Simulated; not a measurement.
Values for one crystal, relaxed and computed with DFT-r²SCAN with PAW potentials; other levels are named.

```yaml
volume_per_atom: 10.67 Å³
electronic_character: metallic (no gap)
Density of states at the Fermi level: 0.49 states/eV per atom (mean over ±0.08 eV)
Formation energy from the elements (no fitted shifts): -0.53 eV/atom
Pressure derivative B′: 5.5
Bulk modulus (Birch–Murnaghan fit): 207 GPa
highest_zone_centre_frequency: 398 cm⁻¹
```

**Question.** Pick the material that matches.
(A) HfSi, CsCl type
(B) Ta2SiN, P6_3/mmc (Si on 2d, Ta on 4f, N on 2a)
(C) Si2W, MoSi2 or CaC2 type
(D) SiNi2, Pnma (Si on 4c, Ni on 4c, Ni on 4c)

**Answer.** D, SiNi2, Pnma (Si on 4c, Ni on 4c, Ni on 4c)

Symmetry was held in the r²SCAN relaxation; of distortions, only those at the zone centre were tested. No spin polarisation was allowed. As this level gives no gap, phonon frequencies hold no LO–TO term and depend on the k-mesh and smearing (Fermi–Dirac, 0.1 eV here). The references are the lowest solids computed at this level, not always the standard phases.

Potentials: the earlier of the program's two PAW sets. The files were generated under PBE; for other functionals the program regenerates the frozen cores, and for LDA and PBEsol the local potential too.
